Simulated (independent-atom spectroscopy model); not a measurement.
# X-ray reflectivity of Nb₂O₅ / Co / SiC

Calculated: specular X-ray reflectivity by Parratt recursion with Névot-Croce roughness and Henke factors; no beam divergence or background; θ is the grazing angle of incidence, not 2θ. Photon energy 6930.3 eV; layers from the top.

```
layer  density (g/cm³)  thickness (nm)  roughness of its top (nm)
Nb₂O₅             4.57            2.89                       0.28
   Co             8.73              19                       0.57
  SiC             3.21       substrate                       0.22
```

(θ (°), log₁₀ R): (0.100, -0.01), (0.150, -0.01), (0.200, -0.02), (0.250, -0.03), (0.300, -0.03), (0.350, -0.05), (0.400, -0.07), (0.450, -0.15), (0.500, -0.90), (0.550, -1.24), (0.600, -1.23), (0.650, -2.22), (0.700, -2.43), (0.750, -2.01), (0.800, -2.34), (0.850, -3.00), (0.900, -2.73), (0.950, -2.75), (1.000, -3.28), (1.050, -3.21), (1.100, -2.83), (1.150, -2.92), (1.200, -3.66), (1.250, -3.93), (1.300, -3.07), (1.350, -2.96), (1.400, -3.29), (1.450, -4.62), (1.500, -3.62), (1.550, -3.18), (1.600, -3.23), (1.650, -3.74), (1.700, -4.76), (1.750, -3.68), (1.800, -3.43), (1.850, -3.60), (1.900, -4.33), (1.950, -4.70), (2.000, -3.88), (2.050, -3.76), (2.100, -4.07), (2.150, -5.35), (2.200, -4.64), (2.250, -4.12), (2.300, -4.16), (2.350, -4.69), (2.400, -5.85), (2.450, -4.60), (2.500, -4.38), (2.550, -4.62)

The reflectivity stays below one half from 0.5° on. Away from its ends the grid shows 9 minima deeper than 0.02 in log₁₀ R, and log₁₀ R is -4.6 at 2.55°.
